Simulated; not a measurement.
Polymorphs of SnO$_{2}$, each relaxed with the unnamed program at the PBE level (PAW):

A: P4_2/nmc
a = 3.5927 Å, b = 3.5927 Å, c = 5.5306 Å, α = 90.00°, β = 90.00°, γ = 90.00°

| atom | site | symmetry | x | y | z |
|---|---|---|---|---|---|
| Sn | 2a | -4m2 | 0.0000 | 0.0000 | 0.0000 |
| O | 4d | 2mm. | 0.0000 | 0.5000 | 0.1770 |

B: rutile (P4_2/mnm)
a = b = 4.8276 Å, c = 3.2379 Å, α = β = γ = 90.00°

```tsv
atom	site	symmetry	x	y	z
Sn	2a	m.mm	0.0000	0.0000	0.0000
O	4f	m.2m	0.3066	0.3066	0.0000
```

C: Pbcn
a = 4.7898 Å, b = 5.8239 Å, c = 5.3054 Å, α = 90.00°, β = 90.00°, γ = 90.00°

```json
[
 {"atom": "Sn", "site": "4c", "symmetry": ".2.", "x": "0.0000", "y": "0.6652", "z": "0.2500"},
 {"atom": "O", "site": "8d", "symmetry": "1", "x": "0.2301", "y": "0.3929", "z": "0.4218"}
]
```

Rank these by energy per atom at 0 K (lowest first), as PBE gives it.

B (+0 meV/atom), C (+18 meV/atom), A (+158 meV/atom)

Give each one's gap.

A 0.78 eV; B 0.68 eV; C 0.99 eV.

Constructed cells (a structure type filled with these elements, in neither database checked): A. Not the usual ambient phase: A; C. All cells were relaxed under the symmetry of their starts (and spin orders); stability against distortions was not tested throughout. Spin–orbit coupling is left out wherever it is not named.

Energies hold the estimated change up to a 700 eV cutoff; steps of a few meV lie near the error of the meshes.

Potentials: the earlier of the program's two PAW sets.
